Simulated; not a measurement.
Input:

Input:
```yaml
crystal:
  lattice:
    - [3.5466620672, 0.0, 0.0]
    - [-1.7733310336, 3.0714994489, 0.0]
    - [0.0, 0.0, 6.1497747121]
  atoms:
    - { symbol: Ti, position: [0.0, 0.0, 0.0] }
    - { symbol: Se, position: [0.3333333333, 0.6666666667, 0.2470829839] }
    - { symbol: Se, position: [0.6666666667, 0.3333333333, 0.7529170161] }
kpoints:
  mp_grid: { grid: [10, 10, 5] }
  band_path:
    path:
      - [[0.0, 0.0, 0.0], [0.5, 0.0, 0.0], [0.3333333333, 0.3333333333, 0.0], [0.0, 0.0, 0.0], [0.0, 0.0, 0.5], [0.5, 0.0, 0.5], [0.3333333333, 0.3333333333, 0.5], [0.0, 0.0, 0.5]]  # Γ-M-K-Γ-A-L-H-A
      - [[0.5, 0.0, 0.5], [0.5, 0.0, 0.0]]  # L-M
      - [[0.3333333333, 0.3333333333, 0.5], [0.3333333333, 0.3333333333, 0.0]]  # H-K
    npoints: 8
hamiltonian:
  xc: r2scan
  dispersion: d4
  pseudopotentials: { kind: paw }
magnetization: { noncollinear: true, spin_orbit: true }
scf:
  n_extra_bands: 12
  convergence: { dr2_threshold: 0.0000000001 }
  occupations: { method: gaussian, width: 0.05 }
output: { eigenvalues: true }
```

Output (shortened):

```
Pseudopotential: Ti, paw_fr, valence charge 12
Pseudopotential: Se, paw_fr, valence charge 16
Functional definition: r2SCAN
non-collinear run that drives no moment, with spin-orbit …
Crystal: 3 atoms, lattice volume = 66.993 Å³
Basis set: ecut = 500 eV, 1727 PW (Γ), exchange–correlation on 108×108×180 points (64 copies of the dense FFT grid, shifted against one another)
Bands: 56, of which v1, the nominal top of the filled ones, is band 44 counted from 1 (43 counted from 0)
Symmetry: 12 space group operations + 12 with time reversal
k-points: 58 of 500
Projection manifold: j_resolved (fully-relativistic pseudo-atomic orbitals)
SCF iter   1: F=—  HF=-13460.371989 eV  |F-HF|=—  |Δ(HF+E_count)|=         —  Δρ=1.42e-1  dr2=3.59e1  dr2_τ=1.42e-1  dr2_m=0.00e0 (ungated)  ethr=3.10e-3  |M|=0.00e0 ∫|m|=0.00e0 μB  |m|>n=0.0e0 m-floor=0.0e0 τ_xc=0.0e0  β_m=0.30  ⟨swp⟩=7.7  Hψ=7589  notcnv=0  defer=34
preconditioner: auto → Kerker (q_TF=auto, 2.544 Å⁻¹)
spin=Noncollinear: Kerker preconditioning applied to the charge; magnetization (m_x, m_y, m_z) channels mix plain (no charge-response kernel on spin).
SCF iter   2: F=—  HF=-13457.897257 eV  |F-HF|=—  |Δ(HF+E_count)|=    2.47e0  Δρ=4.86e-2  dr2=2.52e0  dr2_τ=1.24e-1  dr2_m=0.00e0 (ungated)  ethr=3.10e-3  |M|=0.00e0 ∫|m|=0.00e0 μB  |m|>n=0.0e0 m-floor=0.0e0 τ_xc=0.0e0  β_m=0.28  ⟨swp⟩=3.0  Hψ=3630  notcnv=0  defer=234
SCF iter   3: F=—  HF=-13457.935812 eV  |F-HF|=—  |Δ(HF+E_count)|=   3.86e-2  Δρ=3.30e-2  dr2=1.94e0  dr2_τ=1.48e-3  dr2_m=0.00e0 (ungated)  ethr=3.10e-3  |M|=0.00e0 ∫|m|=0.00e0 μB  |m|>n=0.0e0 m-floor=0.0e0 τ_xc=0.0e0  β_m=0.64  ⟨swp⟩=2.0  Hψ=1936  notcnv=0  defer=250
SCF iter   4: F=—  HF=-13457.691857 eV  |F-HF|=—  |Δ(HF+E_count)|=   2.44e-1  Δρ=1.74e-2  dr2=9.80e-1  dr2_τ=2.53e-3  dr2_m=0.00e0 (ungated)  ethr=3.10e-3  |M|=0.00e0 ∫|m|=0.00e0 μB  |m|>n=0.0e0 m-floor=0.0e0 τ_xc=0.0e0  β_m=0.59  ⟨swp⟩=2.0  Hψ=2361  notcnv=0  defer=250
SCF iter   5: F=—  HF=-13457.579141 eV  |F-HF|=—  |Δ(HF+E_count)|=   1.13e-1  Δρ=1.47e-2  dr2=4.00e-1  dr2_τ=1.43e-3  dr2_m=0.00e0 (ungated)  ethr=2.23e-3  |M|=0.00e0 ∫|m|=0.00e0 μB  |m|>n=0.0e0 m-floor=0.0e0 τ_xc=0.0e0  β_m=0.70  ⟨swp⟩=2.4  Hψ=2019  notcnv=0  defer=280
SCF iter   6: F=—  HF=-13457.540473 eV  |F-HF|=—  |Δ(HF+E_count)|=   3.87e-2  Δρ=3.18e-3  dr2=1.36e-2  dr2_τ=4.39e-5  dr2_m=0.00e0 (ungated)  ethr=9.10e-4  |M|=0.00e0 ∫|m|=0.00e0 μB  |m|>n=0.0e0 m-floor=0.0e0 τ_xc=0.0e0  β_m=0.85  ⟨swp⟩=2.1  Hψ=1960  notcnv=0  defer=284
SCF iter   7: F=—  HF=-13457.540230 eV  |F-HF|=—  |Δ(HF+E_count)|=   2.43e-4  Δρ=9.30e-4  dr2=8.51e-4  dr2_τ=8.27e-6  dr2_m=0.00e0 (ungated)  ethr=3.08e-5  |M|=0.00e0 ∫|m|=0.00e0 μB  |m|>n=0.0e0 m-floor=0.0e0 τ_xc=0.0e0  β_m=0.93  ⟨swp⟩=2.1  Hψ=2267  notcnv=0  defer=286
SCF iter   8: F=—  HF=-13457.540354 eV  |F-HF|=—  |Δ(HF+E_count)|=   1.24e-4  Δρ=5.39e-4  dr2=3.14e-4  dr2_τ=1.53e-6  dr2_m=0.00e0 (ungated)  ethr=1.93e-6  |M|=0.00e0 ∫|m|=0.00e0 μB  |m|>n=0.0e0 m-floor=0.0e0 τ_xc=0.0e0  β_m=0.96  ⟨swp⟩=2.0  Hψ=1849  notcnv=0  defer=286
SCF iter  15: F=-13457.540361 eV  HF=-13457.540361 eV  |F-HF|=1.82e-12  |Δ(HF+E_count)|=  2.73e-11  Δρ=1.03e-7  dr2=1.03e-11  dr2_τ=5.19e-14  dr2_m=0.00e0 (ungated)  ethr=1.00e-12  |M|=0.00e0 ∫|m|=0.00e0 μB  |m|>n=0.0e0 m-floor=0.0e0 τ_xc=0.0e0  ⟨swp⟩=9.3  Hψ=5014  notcnv=0
SCF 1 converged in 15 iterations: F = -13457.540361 eV  dr2 = 1.03e-11
NSCF: frozen V_eff on 75 k-points
SCF converged after 15 iterations
Magnetization: |M| = 0.0000 μB,  M = (+0.0000, +0.0000, +0.0000) μB
Absolute magnetization: 0.0000 μB (∫|m|)
  site 0: m = (+0.0000, +0.0000, +0.0000) μB, |m| = 0.0000 μB  (R = 1.05 Å)
  site 1: m = (+0.0000, +0.0000, +0.0000) μB, |m| = 0.0000 μB  (R = 1.05 Å)
  site 2: m = (+0.0000, +0.0000, +0.0000) μB, |m| = 0.0000 μB  (R = 1.05 Å)
Free energy (F): -13457.540361 eV
Harris-Foulkes:  -13457.540361 eV  (|F-HF|=1.82e-12)
Internal energy: -13457.539682 eV  (E = F + TS)
E sigma→0 (E₀):  -13457.540021 eV
Entropy (-TS):   -0.000679 eV (-0.226 meV/atom)
Fermi energy:    9.128262 eV
--- Per-component energies (eV) ---
  E_band       = -982.165283
  E_kinetic    = 510.304783
  E_local      = -5983.675283  (includes V_loc(G=0)·N_el)
  E_nonlocal   = -1185.002998
  E_hartree    = 2883.421179
  E_xc         = -291.038598
  E_vxc        = -346.078903  (∫ρ·V_xc dr)
  E_paw        = -4898.337418  (= ΣΔE_a)
  E_vpaw       = 236.035266  (= ΣTr[D̂ρ^β])
  E_aug_tail   = -0.000328  (compensation charges beyond the density's cutoff)
  E_vtau       = 19.409808  (kinetic-family band-sum trace: ∫τ·v_τ [+ j·A + Jᵃ·Aᵃ] dr)
  E_ewald      = -4489.110798
  E_disp       = -0.351472  (pairwise vdW)
  E_core_change = -3.748750  (= ΣΔE_core)
  E_smearing   = -0.000679  (= −TS)
  E_closure    = 0.000000  (closes the sum)
  Σ components = -13457.540361   (vs F -13457.540361, Δ=0.00e0)
  [band-id]    e_kinetic+e_local+e_nonlocal+2·e_hartree+e_vxc+e_vpaw+e_augmentation_tail+e_vtau = -982.165296   (vs E_band -982.165283, Δ=-1.29e-5)
--- Band table (eV; the first three rows and the last of 58) ---
  k-point 0: bands = ["-51.1102", "-51.1102", "-39.5407", "-39.5407", "-39.5406", "-39.5406", "-39.5287", "-39.5287", "-39.5282", "-39.5282", "-38.6475", "-38.6475", "-38.6471", "-38.6471", "-38.6385", "-38.6385", "-38.6381", "-38.6381", "-38.6306", …
  k-point 1: bands = ["-51.1102", "-51.1102", "-39.5407", "-39.5407", "-39.5406", "-39.5406", "-39.5287", "-39.5287", "-39.5283", "-39.5283", "-38.6475", "-38.6475", "-38.6471", "-38.6471", "-38.6385", "-38.6385", "-38.6382", "-38.6382", "-38.6306", …
  k-point 2: bands = ["-51.1102", "-51.1102", "-39.5407", "-39.5407", "-39.5405", "-39.5405", "-39.5286", "-39.5286", "-39.5284", "-39.5284", "-38.6475", "-38.6475", "-38.6471", "-38.6471", "-38.6384", "-38.6384", "-38.6383", "-38.6383", "-38.6305", …
  k-point 57: bands = ["-51.1025", "-51.1025", "-39.5398", "-39.5398", "-39.5397", "-39.5397", "-39.5284", "-39.5284", "-39.5281", "-39.5281", "-38.6461", "-38.6461", "-38.6460", "-38.6460", "-38.6386", "-38.6386", "-38.6381", "-38.6381", "-38.6299", …
```

Cost: about 3.0 core-minutes (a rough figure) on shared cores.

Space group P-3m1 (CdI2 type). The cell was relaxed with r²SCAN+D4 under the symmetry of its start; of distortions, only those at the zone centre were tested. No spin polarisation was allowed.

Potentials: the later of the program's two PAW sets.

The program is a plane-wave DFT code.
